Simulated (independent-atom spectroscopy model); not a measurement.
X-ray reflectivity of Zr / BaTiO₃ / Si

Model calculation of the specular X-ray reflectivity by Parratt recursion with Névot-Croce roughness and Henke factors; no beam divergence or background; θ is the grazing angle of incidence, not 2θ. Photon energy 8047.8 eV; layers from the top.

```
 layer  density (g/cm³)  thickness (nm)  roughness of its top (nm)
    Zr             5.59            8.51                       0.25
BaTiO₃             5.96            1.78                       0.59
    Si             2.33       substrate                       0.47
```

(θ (°), log₁₀ R): (0.100, -0.02), (0.150, -0.03), (0.200, -0.04), (0.250, -0.14), (0.300, -0.28), (0.350, -0.50), (0.400, -0.85), (0.450, -1.37), (0.500, -2.15), (0.550, -2.65), (0.600, -2.23), (0.650, -2.08), (0.700, -2.10), (0.750, -2.24), (0.800, -2.52), (0.850, -2.96), (0.900, -3.60), (0.950, -3.62), (1.000, -3.23), (1.050, -3.05), (1.100, -3.01), (1.150, -3.10), (1.200, -3.29), (1.250, -3.61), (1.300, -4.07), (1.350, -4.31), (1.400, -4.04), (1.450, -3.82), (1.500, -3.73), (1.550, -3.75), (1.600, -3.88), (1.650, -4.10), (1.700, -4.41), (1.750, -4.67), (1.800, -4.62), (1.850, -4.44), (1.900, -4.33), (1.950, -4.31), (2.000, -4.39), (2.050, -4.54)

The reflectivity stays below one half from 0.35° on. Away from its ends the grid shows 4 minima deeper than 0.02 in log₁₀ R, and log₁₀ R is -4.5 at 2.05°.
